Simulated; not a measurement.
KI (rock salt, Fm-3m) at seven volumes, LDA (plane waves, PAW), scaled uniformly. One row is withheld.

| V (Å³/atom) | P (GPa) | gap on the k-mesh (eV) |
|---|---|---|
| 36.043 | 1.91 | 4.14 |
| 37.231 | 1.16 | 4.04 |
| 38.419 | ? | ? |
| 39.607 | 0.00 | 3.87 |
| 40.796 | -0.44 | 3.79 |
| 41.984 | -0.81 | 3.72 |
| 43.172 | -1.11 | 3.65 |

Question: Fit the shown pressures and predict the withheld one.

Answer: P = (3/2)B₀(x^(7/2) − x^(5/2))[1 + (3/4)(B′ − 4)(x − 1)] with x = (V₀/V)^(2/3). Least squares on the six rows gives V₀ = 39.608 Å³/atom, B₀ = 16.0 GPa, B′ = 4.99. At V = 38.419, x = 1.0205 and P = 0.53 GPa. The run itself gave 0.53 GPa.

Question: Do the same for the gap.

Answer: A parabola in y = ln(V/V₀) gives E_g = 3.87 + (-2.7)y + (2)y² eV; at y = -0.0305 that is 3.95 eV. The run gave 3.95 eV.

The LDA relaxation kept the symmetry of its start; phonons on a q-mesh show no instability. Scalar-relativistic: spin–orbit coupling is off unless named, which matters more the heavier the elements.

Potentials: the later of the program's two PAW sets.
